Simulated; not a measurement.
Input and command of a calculation (plane waves; scalar-relativistic PAW potentials unless the input names others):

```yaml
crystal:
  lattice:
    - [3.9146742096, 0.0, 0.0]
    - [0.0, 3.9146742096, 0.0]
    - [0.0, 0.0, 3.9146742096]
  atoms:
    - { symbol: Na, position: [0.0, 0.0, 0.0] }
    - { symbol: Mg, position: [0.5, 0.5, 0.5] }
    - { symbol: F, position: [0.5, 0.5, 0.0] }
    - { symbol: F, position: [0.0, 0.5, 0.5] }
    - { symbol: F, position: [0.5, 0.0, 0.5] }
kpoints:
  mp_grid: { grid: [6, 6, 6] }
hamiltonian:
  xc: revpbe
  pseudopotentials: { kind: nc, accuracy: standard }
scf:
  occupations: { method: gaussian, width: 0.02 }
  convergence: { dr2_threshold: 0.0001 }
output:
  forces: true
  eigenvalues: true
  stress: true
```

```bash
dft run input.yaml --threads 1 --pin off --max-ram 2560MiB --backend cpu --events-out ev --progress --plain --runs-dir out
```

Abridged log:
```
Warning: scf.convergence.dr2_threshold = 1e-4 eV is looser than this run's default, which is 1e-7 eV or tighter. The error in the forces grows as the threshold's square root, so leave the key out unless less accurate forces are enough
Warning: output.stress: scf.convergence.dr2_threshold = 1e-4 eV is looser than the 5e-10 eV advised for a printed stress (1e-10 eV for each atom of the cell: 5). ...
Pseudopotentials: kind: nc
Pseudopotential: Na, nc, valence charge 9, recommended cutoff 1197.300995 eV (normal), Na.nc.paw (PseudoDojo's, or run here from an input of PseudoDojo's; its table is named by hamiltonian.pseudopotentials.accuracy)
Pseudopotential: Mg, nc, valence charge 10, recommended cutoff 1142.878222 eV (normal), Mg.nc.paw (PseudoDojo's, or run here from an input of PseudoDojo's; its table is named by hamiltonian.pseudopotentials.accuracy)
Pseudopotential: F, nc, valence charge 7, recommended cutoff 1142.878222 eV (normal), F.nc.paw (PseudoDojo's, or run here from an input of PseudoDojo's; its table is named by hamiltonian.pseudopotentials.accuracy)
Functional definition: revPBE
Crystal: 5 atoms, lattice volume = 59.991 Å³
Basis set: ecut = 1197.300995 eV, 5575 PW (Γ), exchange–correlation on 90×90×90 points (8 copies of the dense FFT grid, shifted against one another)
Bands: 25, of which v1, the nominal top of the filled ones, is band 20 counted from 1 (19 counted from 0)
Symmetry: 48 space group operations
Space group: Pm-3m (ITA 221), of the structure as read, at distance tolerance 3.9e-5 Å
k-points: 20 of 216
Initial density: superposition of atomic densities (chi_scale 0.1, normalization cell, long waves kept (reshape's long-wave potential 0.01 eV rms))
Initial wavefunctions: pseudopotential atomic-orbital guess
Functional: x = revpbe(κ = 1.245, μ = 0.21951497), c = pbe(β = 0.06672455)
SCF iter   1: F=—  HF=-4889.823415 eV  |F-HF|=—  |Δ(HF+E_count)|=         —  Δρ=1.62e-1  dr2=8.90e0  ethr=3.10e-3  ⟨swp⟩=6.9  Hψ=2497  notcnv=0
SCF iter   2: F=—  HF=-4886.117277 eV  |F-HF|=—  |Δ(HF+E_count)|=    3.71e0  Δρ=5.24e-2  dr2=1.36e0  ethr=3.10e-3  ⟨swp⟩=3.0  Hψ=1220  notcnv=0  defer=20
SCF iter   3: F=—  HF=-4885.479565 eV  |F-HF|=—  |Δ(HF+E_count)|=   6.38e-1  Δρ=2.06e-2  dr2=1.81e-1  ethr=3.10e-3  ⟨swp⟩=2.7  Hψ=970  notcnv=0
automatic band count: iteration 3 solves 24 bands in place of 25: the levels show a gap, and the empty bands left out lie too high to hold charge; the band table lists the bands solved (type scf.n_extra_bands for more)
SCF iter   4: F=—  HF=-4885.437938 eV  |F-HF|=—  |Δ(HF+E_count)|=   4.16e-2  Δρ=7.34e-3  dr2=2.08e-2  ethr=4.52e-4  ⟨swp⟩=3.1  Hψ=825  notcnv=0
SCF iter   5: F=—  HF=-4885.443017 eV  |F-HF|=—  |Δ(HF+E_count)|=   5.08e-3  Δρ=1.27e-3  dr2=5.35e-4  ethr=5.21e-5  ⟨swp⟩=2.6  Hψ=896  notcnv=0
SCF iter   6: F=—  HF=-4885.444024 eV  |F-HF|=—  |Δ(HF+E_count)|=   1.01e-3  Δρ=1.82e-4  dr2=1.54e-5  ethr=1.34e-6  ⟨swp⟩=2.2  Hψ=861  notcnv=0
SCF iter   7: F=-4885.444078 eV  HF=-4885.444075 eV  |F-HF|=2.69e-6  |Δ(HF+E_count)|=   5.04e-5  Δρ=4.64e-5  dr2=1.55e-6  ethr=3.86e-8  ⟨swp⟩=7.2  Hψ=2181  notcnv=0
SCF 1 converged in 7 iterations: F = -4885.444078 eV  dr2 = 1.55e-6
SCF converged after 7 iterations
Free energy (F): -4885.444078 eV
Harris-Foulkes:  -4885.444075 eV  (|F-HF|=2.69e-6)
Internal energy: -4885.444078 eV  (E = F + TS)
E sigma→0 (E₀):  -4885.444078 eV
Fermi energy:    5.056727 eV
--- Forces (eV/Å), atoms counted from 1 ---
  atom   1  Na     0.00000000     0.00000000     0.00000000
  atom   2  Mg     0.00000000     0.00000000     0.00000000
  atom   3  F      0.00000000     0.00000000     0.00000000
  atom   4  F      0.00000000     0.00000000     0.00000000
  atom   5  F      0.00000000     0.00000000     0.00000000
--- Stress (GPa, compression-positive) ---
        5.071824       0.000000       0.000000
        0.000000       5.071824       0.000000
        0.000000       0.000000       5.071824
  P = ⅓ Tr σ = 5.0718 GPa (50.718 kbar)
```

Apart from outputs and empty bands, the input differs from a reference run on usual settings in hamiltonian.xc: "pbe" → "revpbe"; hamiltonian.pseudopotentials: not typed → {"kind": "nc", "accuracy": "standard"}; scf.convergence.dr2_threshold: not typed → 0.0001; basis.ecutwfc: 420 → not typed. The reference, at the same geometry (not necessarily relaxed), gave pressure 2.28 GPa, largest force 0.000 eV/Å, gap on the mesh 6.07 eV. This run converged in 7 SCF iterations (reference: 6) with a total energy on another zero, pressure 5.07 GPa, largest force 0.000 eV/Å, gap on the mesh 6.41 eV.


Time: 5.9 s on 1 thread of Arm Neoverse V2, with other jobs on the host, peak memory 0.38 GiB.